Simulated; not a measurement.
Polymorphs of Ba, each relaxed with the unnamed program at the PBEsol level (PAW):

A: fcc (Cu type) (Fm-3m), a = 6.163 Å, b = 6.163 Å, c = 6.163 Å, α = 90.00°, β = 90.00°, γ = 90.00°

B: simple hexagonal (P6/mmm), a = 4.125 Å, b = 4.125 Å, c = 3.819 Å, α = 90.00°, β = 90.00°, γ = 120.00°

C: nearly bcc (W type) (I4/mmm), a = b = 4.877 Å, c = 4.893 Å, α = β = γ = 90.00°

D: diamond (Fd-3m), a = 7.4036 Å, b = 7.4036 Å, c = 7.4036 Å, α = 90.00°, β = 90.00°, γ = 90.00°

Question: Order them by energy per atom at 0 K (lowest first) at the level PBEsol.

Answer: C (+0 meV/atom), A (+17 meV/atom), B (+167 meV/atom), D (+864 meV/atom)

Typed or built starts, not in the databases checked: D. Not the usual ambient phase: A; B; D. Unstable at this level: B; D. All cells were relaxed under the symmetry of their starts (and spin orders); stability against distortions was not tested throughout. Scalar-relativistic: spin–orbit coupling is off unless named, which matters more the heavier the elements.

Energies hold the estimated change up to a 700 eV cutoff; steps of a few meV lie near the error of the meshes.

Potentials: the later of the program's two PAW sets.
